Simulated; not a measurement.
A starting guess for Ca:

```yaml
crystal:
  lattice:
    - [0.00000, 2.79000, 2.79000]
    - [2.79000, 0.00000, 2.79000]
    - [2.79000, 2.79000, 0.00000]
  atoms:
    - { symbol: Ca, position: [0.00000, 0.00000, 0.00000] }
```

### Question
What pressure does the unnamed program at the PBE+D3(BJ) level (PAW) find here?

### Answer
-1.3 GPa.

### Question
Cell and atoms are relaxed under the start's symmetry. What changes?

### Answer
The volume shrinks by 7.6 % and the energy changes by -14 meV/atom; space group Fm-3m. Structure at the end of this first relaxation, on a coarse k-mesh:
```yaml
crystal:
  lattice:
    - [0.00000, 2.71792, 2.71792]
    - [2.71792, 0.00000, 2.71792]
    - [2.71792, 2.71792, 0.00000]
  atoms:
    - { symbol: Ca, position: [0.00000, 0.00000, 0.00000] }
```

The PBE+D3(BJ) relaxation kept the symmetry of its start. The pairwise dispersion correction was not fitted to metals.

Potentials: the later of the program's two PAW sets.
